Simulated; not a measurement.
One crystal and one scan (scan of one atom of the cell) at two levels, PBE (plane waves to 420 eV, PAW, scalar-relativistic) and PBEsol (plane waves to 420 eV, PAW, scalar-relativistic), each from its own relaxed cell and on its own mesh. The cell shown is that of PBE.

Starting cell, NbN (rock salt):

```
CELL_PARAMETERS angstrom
      0.00000     2.21059     2.21059
      2.21059     0.00000     2.21059
      2.21059     2.21059     0.00000
ATOMIC_POSITIONS crystal
  N  0.00000 0.00000 0.00000
  Nb 0.50000 0.50000 0.50000
```

Scan: atom 2 (Nb, nearest neighbour N at 2.211 Å; its periodic images, 3.1 Å or more away, move with it) is displaced along Cartesian [110], direction (0.707, 0.707, 0.000) in Cartesian axes, by s. The other atoms stay.

The energy includes the smearing's −TS. NbN is run without spin polarisation. NbN was relaxed with its symmetry unable to fall. The PAW data are the program's earlier set. This is a high-temperature form of NbN. With partly filled bands, energies and forces of such displacements shift with the k mesh and the smearing. Both scans cover s from -0.440 to 0.440 Å.

ΔE (meV/cell), each from the undisplaced structure of its own level:

| s (Å) | PBE | PBEsol |
|---|---|---|
| -0.440 | 837 | 944 |
| -0.352 | 511 | 580 |
| -0.264 | 272 | 311 |
| -0.176 | 111 | withheld |
| -0.088 | 26 | 30 |
| 0.000 | 0 | 0 |
| 0.088 | 26 | 30 |
| 0.176 | 111 | withheld |
| 0.264 | 272 | 311 |
| 0.352 | 511 | 580 |
| 0.440 | 837 | 944 |

Task: Estimate the PBEsol value at -0.176 from the PBE value there and the ratio of the two levels in the two nearest given rows on that side of the minimum.

Result: At -0.264 and -0.352 the ratio PBEsol/PBE averages 1.139, which gives 1.139 × 111 = 126 meV/cell. The calculation gives 128 meV/cell, +15.3 % against PBE.

(For displaced atoms, the force is minus the slope of the energy, and its curvature is a force constant, which sets phonon frequencies.)
